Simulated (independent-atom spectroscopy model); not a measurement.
# MgMn₂Si₄O₁₂: microprobe k-ratios

Material: MgMn₂Si₄O₁₂, density 3.391 g/cm³ (from a DFT-relaxed cell). Simulated microprobe data: single-scattering Monte Carlo (8000 tracks, Dirac elastic cross sections, Joy-Luo stopping), k-ratios against notional pure-element standards, absorption on the way out, no fluorescence or Coster-Kronig feeding. H to Be give no line. Absorption of lines under 1 keV comes from tables that are poor there, so their k-ratios are uncertain by tens of per cent; lines near an edge of the matrix are ill-defined too.

Input settings:

```yaml
task: "epma"
elements: ["Mg", "Mn", "Si", "O"]
counts: [1, 2, 4, 12]
density: 3.391   # g/cm^3
beam_energy: 10.0   # keV
take_off_angle: 52.5   # deg
```

Beam 10 keV at normal incidence, take-off angle 52.5°.

| line | mass share (%) | k-ratio | k / mass fraction | escaping fraction | mean depth (nm) |
| --- | --- | --- | --- | --- | --- |
| Mg Kα | 5.5 | 0.0451 | 0.81 | 0.76 | 270 |
| Mn Kα | 25.1 | 0.204 | 0.81 | 1.00 | 140 |
| Si Kα | 25.6 | 0.229 | 0.89 | 0.88 | 250 |
| O Kα | 43.8 | 0.374 | 0.85 | 0.67 | 290 |

Run: 0.46 s of CPU time on 1 thread of Intel(R) Xeon(R) Processor @ 2.60GHz (shared host), peak memory 0.87 GiB. The time includes the standards where they had not yet been cached.
